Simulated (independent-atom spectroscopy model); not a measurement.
## YbZn: electron backscattering and penetration

Material: YbZn, density 8.284 g/cm³ (from a cell in the Crystallography Open Database). Monte Carlo simulation with 6000 electron tracks, free-atom Dirac elastic cross sections and the Joy-Luo stopping power; no straggling, secondaries or channelling.

Beam tilt 0° from the normal.

```tsv
beam (keV)	backscatter coefficient	mean exit energy / beam energy	depth holding 99 % of tracks (nm)	median deposition depth (nm)	radius holding 90 % of exits (nm)
5	0.39	0.73	140	41	68
20	0.43	0.76	1200	340	610
30	0.44	0.75	2200	640	1200
```

Run: 1.6 s of CPU time on 1 thread of Intel(R) Xeon(R) Processor @ 2.60GHz (shared host), peak memory 0.87 GiB.
